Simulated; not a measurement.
Task: Name crystals whose computed values (the unnamed program at the r²SCAN level (PAW)) fall in these windows: highest Γ mode, no LO–TO term (cm⁻¹) 420 to 590; B₀ by P(V) fit (GPa) 170 to 220; G_Hill (GPa) 75 to 110.

Result: 

```tsv
crystal	highest Γ mode, no LO–TO term (cm⁻¹)	B₀ by P(V) fit (GPa)	G_Hill (GPa)
BeNi, CsCl type	503	197	91.7
BaIrO3, cubic perovskite	518	186	80.7
MgZn2O3, P-3m1 (Mg on 1a, Zn on 2d, O on 2d, O on 1b)	584	183	86.0
CeO2, fluorite	436	191	78.2
BaHfO3, cubic perovskite	519	171	109
```
Others may fit too.

In CeO2 the 4f shell is in the valence and formally empty, so a state without moments is expected. BaIrO3 is not a cubic perovskite at ambient pressure, where it has face-sharing octahedra. Standing as an ambient phase not checked: MgZn2O3, P-3m1 (Mg on 1a, Zn on 2d, O on 2d, O on 1b). Began spin-polarised and lost the moments: CeO2, fluorite. Perhaps an ordered model of a mixed-site phase: MgZn2O3, P-3m1 (Mg on 1a, Zn on 2d, O on 2d, O on 1b). All cells were relaxed under the symmetry of their starts (and spin orders); stability against distortions was not tested throughout. Rows with no word on spin ran without spin polarisation. No Hubbard U is applied. Scalar-relativistic: spin–orbit coupling is off unless named, which matters more the heavier the elements.

Potentials: the later of the program's two PAW sets.
